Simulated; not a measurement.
## PtI4 under compression: one row to predict

The cell was found from a structure generator's guess, not taken from experiment.

Method: DFT PBE, scalar-relativistic, plane waves, PAW. Cutoff 420 eV, Γ-centred 4×4×6 mesh (10-atom cell), Gaussian smearing of 0.10 eV, no spin polarisation.

```
Pt I
1.0
     7.83276    0.00000    0.00000
     0.00000    7.83276    0.00000
     0.00000    0.00000    6.58562
Pt I
2 8
Direct
  0.50000 0.50000 0.50000
  0.00000 0.00000 0.00000
  0.81570 0.28130 0.00000
  0.78130 0.31570 0.50000
  0.21870 0.68430 0.50000
  0.71870 0.81570 0.00000
  0.31570 0.21870 0.50000
  0.68430 0.78130 0.50000
  0.18430 0.71870 0.00000
  0.28130 0.18430 0.00000
```

The cell was set to several volumes, with shape and atoms relaxed at each where symmetry leaves them free. Pressure is positive in compression, and energies count from the lowest row. No row has a gap on its mesh.

| row | V (Å³/atom) | P (GPa) | ΔE (meV/atom) |
| --- | --- | --- | --- |
| 1 | 35.556 | 1.94 | 23.4 |
| 2 | 36.768 | 1.25 | 11.5 |
| 3 | 37.980 | ? | ? |
| 4 | 39.192 | 0.28 | 0.7 |
| 5 | 40.404 | -0.01 | 0.0 |
| 6 | 41.616 | -0.21 | 1.3 |
| 7 | 42.828 | -0.34 | 3.6 |
| 8 | 44.445 | -0.43 | 7.5 |

Question: Find B = −V·ΔP/ΔV from rows 4 and 6 and from rows 1 and 2, and from the two its slope B′ and its value B0 at zero pressure.

Answer: Rows 4 and 6 give −(39.192 + 41.616)/2 × (-0.21 − (0.28))/(41.616 − 39.192) = 8.2 GPa at a mean pressure of 0.04 GPa. Rows 1 and 2 give −(35.556 + 36.768)/2 × (1.25 − (1.94))/(36.768 − 35.556) = 20.6 GPa at a mean pressure of 1.59 GPa. So B′ = (20.6 − 8.2)/(1.59 − (0.04)) = 8.00 and B0 = 8.2 − 8.00 × (0.04) = 7.9 GPa. A third-order Birch–Murnaghan fit to all the energies gives B0 = 8.5 GPa and B′ = 11.8.

Question: Estimate the pressure and energy of row 3.

Answer: From row 5, V0 = 40.404 × (1 + (-0.01)/7.9) = 40.353 Å³/atom. Murnaghan's form P = (B0/B′)·[(V0/V)^B′ − 1] gives (7.9/8.00) × [(40.353/37.980)^8.00 − 1] = 0.62 GPa; the computed pressure is 0.68 GPa, so the estimate is off by -0.06 GPa. The work of compression from row 4, with the mean of the two pressures, gives ΔE = 0.7 + (0.62 + 0.28)/2 × (39.192 − 37.980)/160.2 × 1000 = 4.1 meV/atom (1 eV/Å³ = 160.2 GPa); the computed value is 4.3 meV/atom.

Spin–orbit coupling, which can matter for I and Pt, is left out. All volumes keep the k mesh of the relaxed cell. A structure relaxed within its symmetry needn't be a true minimum.

Wall time of the runs with 10 atoms in the input, where recorded: PBE cell relaxation (2 runs), 2.4 to 3.3 min each; PBE fixed-volume relaxation (7 runs), 3.9 to 7.4 min each. They ran on one thread of Arm Neoverse V1. Launch command: `dft run input.yaml --threads 1 --pin off --max-ram 2560MiB --backend cpu --events-out ev --progress --plain --runs-dir out`. This isn't a like-for-like benchmark. The hosts were shared, and the program was a development build.
